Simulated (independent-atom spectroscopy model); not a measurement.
## Photoelectron survey of BaNaLaWO₆

Material: BaNaLaWO₆, density 5.949 g/cm³ (from a DFT-relaxed cell). Simulated survey. Each area is atoms × Dirac-Hartree-Slater cross section × dipole angular factor (unpolarised light) × TPP-2M mean free path, with flat transmission and tabulated elemental binding energies, so there are no chemical shifts. The TPP-2M gap parameter is set to 0, which shortens the paths if the solid is an insulator. At this photon energy non-dipole terms are ignored and TPP-2M is extrapolated. Listed are full shells bound by more than 14 eV, with kinetic energy above 150 eV and area above 1 % of the strongest (a doublet is listed only if both partners pass the cuts on binding and kinetic energy, and then whole if its stronger partner passes 1 %); Auger lines and the 2s levels of N, O and F are left out, and shallow levels are bands in real solids.

Conditions: photon energy 2984.3 eV, 54.7° between source and analyser.

```
binding energy (eV)  assignment  relative intensity
               14.8    Ba 5p3/2                 1.5
               16.8    La 5p3/2                 1.7
               17.0    Ba 5p1/2                0.82
               19.3    La 5p1/2                0.94
               31.4     W 4f7/2                 7.4
               33.6     W 4f5/2                 5.9
               34.3       La 5s                 1.0
               36.8     W 5p3/2                 3.6
               45.3     W 5p1/2                 1.9
               63.5       Na 2s                 1.1
               75.6        W 5s                 1.8
               89.9    Ba 4d5/2                 7.8
               92.6    Ba 4d3/2                 5.5
              102.5    La 4d5/2                 8.8
              105.3    La 4d3/2                 6.2
              178.6    Ba 4p3/2                10.1
              192.0    Ba 4p1/2                 5.3
              196.0    La 4p3/2                10.8
              205.8    La 4p1/2                 5.7
              243.5     W 4d5/2                29.5
              253.5       Ba 4s                 4.7
              255.9     W 4d3/2                21.2
              274.7       La 4s                 5.0
              423.6     W 4p3/2                21.7
              490.4     W 4p1/2                10.3
              532.0        O 1s                31.6
              594.1        W 4s                 8.1
              780.5    Ba 3d5/2                39.7
              795.7    Ba 3d3/2                27.9
              836.0    La 3d5/2                42.8
              853.0    La 3d3/2                30.1
             1063.0    Ba 3p3/2                36.3
             1070.8       Na 1s                14.6
             1128.0    La 3p3/2                37.1
             1137.0    Ba 3p1/2                18.2
             1209.0    La 3p1/2                18.5
             1293.0       Ba 3s                13.0
             1362.0       La 3s                12.9
             1809.0     W 3d5/2               100.0
             1872.0     W 3d3/2                68.4
             2281.0     W 3p3/2                33.0
             2575.0     W 3p1/2                 9.7
             2820.0        W 3s                 3.9
```
